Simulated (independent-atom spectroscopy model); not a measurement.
# Angle-resolved photoemission from 0.67 nm Ag on Si

Calculated: angle-resolved photoelectron peak ratio of a uniform film on a substrate, with effective attenuation lengths from TPP-2M inelastic mean free paths (nominal band gaps) corrected for elastic scattering by the single-scattering albedo, Dirac-Hartree-Slater cross sections, magic-angle geometry in the dipole approximation. Angles are from the surface normal. Film Ag (10.08 g/cm³) on Si (2.33 g/cm³), photon energy 1486.7 eV, peaks Ag 3d5/2 (film) and Si 2s (substrate).

Attenuation lengths: 1.28 nm for the film peak in the film, 1.48 nm for the substrate peak in the film and 2.75 nm in the substrate.

The ratio is R = R∞·[1 − exp(−d/(L_f cos θ))]/exp(−d/(L_s cos θ)), with L_f and L_s the first two lengths and R∞ = 5.747 the ratio of the bulk signals, which holds the third.

```
emission angle (°)  film/substrate ratio
                 0                  3.69
                10                  3.76
                20                  3.98
                30                  4.40
                40                  5.14
                45                  5.71
                50                  6.48
                55                  7.57
```
